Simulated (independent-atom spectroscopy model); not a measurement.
## X-ray reflectivity of Cr / InP

Model calculation of the specular X-ray reflectivity by Parratt recursion with Névot-Croce roughness and Henke factors; no beam divergence or background; θ is the grazing angle of incidence, not 2θ. Photon energy 8047.8 eV; layers from the top.

```tsv
layer	density (g/cm³)	thickness (nm)	roughness of its top (nm)
Cr	6.79	29	0.2
InP	4.81	substrate	0.22
```

| θ (°) | log₁₀ R |
| --- | --- |
| 0.08 | -0.02 |
| 0.11 | -0.03 |
| 0.14 | -0.04 |
| 0.17 | -0.05 |
| 0.2 | -0.06 |
| 0.23 | -0.07 |
| 0.26 | -0.09 |
| 0.29 | -0.12 |
| 0.32 | -0.16 |
| 0.35 | -0.27 |
| 0.38 | -0.61 |
| 0.41 | -0.87 |
| 0.44 | -1.05 |
| 0.47 | -1.47 |
| 0.5 | -1.45 |
| 0.53 | -1.47 |
| 0.56 | -1.79 |
| 0.59 | -2.05 |
| 0.62 | -1.90 |
| 0.65 | -1.91 |
| 0.68 | -2.18 |
| 0.71 | -2.48 |
| 0.74 | -2.34 |
| 0.77 | -2.25 |
| 0.8 | -2.40 |
| 0.83 | -2.75 |
| 0.86 | -2.79 |
| 0.89 | -2.60 |
| 0.92 | -2.59 |
| 0.95 | -2.83 |
| 0.98 | -3.14 |
| 1.01 | -3.01 |
| 1.04 | -2.85 |
| 1.07 | -2.91 |
| 1.1 | -3.19 |
| 1.13 | -3.42 |
| 1.16 | -3.22 |
| 1.19 | -3.08 |
| 1.22 | -3.18 |
| 1.25 | -3.49 |
| 1.28 | -3.65 |
| 1.31 | -3.41 |
| 1.34 | -3.30 |
| 1.37 | -3.43 |
| 1.4 | -3.75 |
| 1.43 | -3.84 |
| 1.46 | -3.59 |
| 1.49 | -3.50 |
| 1.52 | -3.65 |
| 1.55 | -3.97 |
| 1.58 | -4.02 |
| 1.61 | -3.77 |
| 1.64 | -3.69 |
| 1.67 | -3.84 |
| 1.7 | -4.17 |
| 1.73 | -4.19 |
| 1.76 | -3.93 |
| 1.79 | -3.86 |
| 1.82 | -4.02 |
| 1.85 | -4.35 |

The reflectivity stays below one half from 0.38° on. Away from its ends the grid shows 9 minima deeper than 0.02 in log₁₀ R, and log₁₀ R is -4.3 at 1.85°.
